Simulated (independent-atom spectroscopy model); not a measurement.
# X-ray reflectivity of Al₂O₃ / SiC

Calculated: specular X-ray reflectivity by Parratt recursion with Névot-Croce roughness and Henke factors; no beam divergence or background; θ is the grazing angle of incidence, not 2θ. Photon energy 6930.3 eV; layers from the top.

```
layer  density (g/cm³)  thickness (nm)  roughness of its top (nm)
Al₂O₃             3.86            15.5                        0.9
  SiC             3.21       substrate                       0.46
```

```
θ (°)  log₁₀ R
  0.1     0.00
 0.15    -0.01
  0.2    -0.01
 0.25    -0.02
  0.3    -0.05
 0.35    -0.48
  0.4    -1.07
 0.45    -1.69
  0.5    -1.90
 0.55    -1.94
  0.6    -2.10
 0.65    -2.38
  0.7    -2.75
 0.75    -3.00
  0.8    -3.00
 0.85    -3.00
  0.9    -3.11
 0.95    -3.35
    1    -3.70
 1.05    -3.97
  1.1    -3.94
 1.15    -3.87
  1.2    -3.92
 1.25    -4.12
  1.3    -4.48
 1.35    -4.91
  1.4    -4.92
 1.45    -4.73
  1.5    -4.69
 1.55    -4.82
  1.6    -5.14
 1.65    -5.73
  1.7    -6.13
 1.75    -5.67
  1.8    -5.47
 1.85    -5.50
  1.9    -5.73
 1.95    -6.25
    2    -7.80
 2.05    -6.80
  2.1    -6.30
 2.15    -6.20
  2.2    -6.31
 2.25    -6.64
  2.3    -7.27
 2.35    -7.62
  2.4    -7.10
 2.45    -6.89
  2.5    -6.90
 2.55    -7.07
  2.6    -7.38
 2.65    -7.67
  2.7    -7.65
 2.75    -7.51
  2.8    -7.47
 2.85    -7.55
  2.9    -7.72
 2.95    -7.90
    3    -8.00
 3.05    -8.00
```

The reflectivity stays below one half from 0.35° on. Away from its ends the grid shows 6 minima deeper than 0.02 in log₁₀ R, and log₁₀ R is -8.0 at 3.05°.
